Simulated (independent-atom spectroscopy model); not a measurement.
La₂CN₃Cl: electron backscattering and penetration

Material: La₂CN₃Cl, density 4.779 g/cm³ (from a cell in the Crystallography Open Database). Monte Carlo simulation with 6000 electron tracks, free-atom Dirac elastic cross sections and the Joy-Luo stopping power; no straggling, secondaries or channelling.

Beam tilt 70° from the normal.

| beam (keV) | backscatter coefficient | mean exit energy / beam energy | depth holding 99 % of tracks (nm) | median deposition depth (nm) | radius holding 90 % of exits (nm) |
| --- | --- | --- | --- | --- | --- |
| 7 | 0.59 | 0.81 | 310 | 76 | 190 |
| 15 | 0.61 | 0.82 | 1000 | 270 | 630 |
| 25 | 0.61 | 0.83 | 2500 | 640 | 1400 |

Run: 1.1 s of CPU time on 1 thread of Intel(R) Xeon(R) Processor @ 2.60GHz (shared host), peak memory 0.87 GiB.
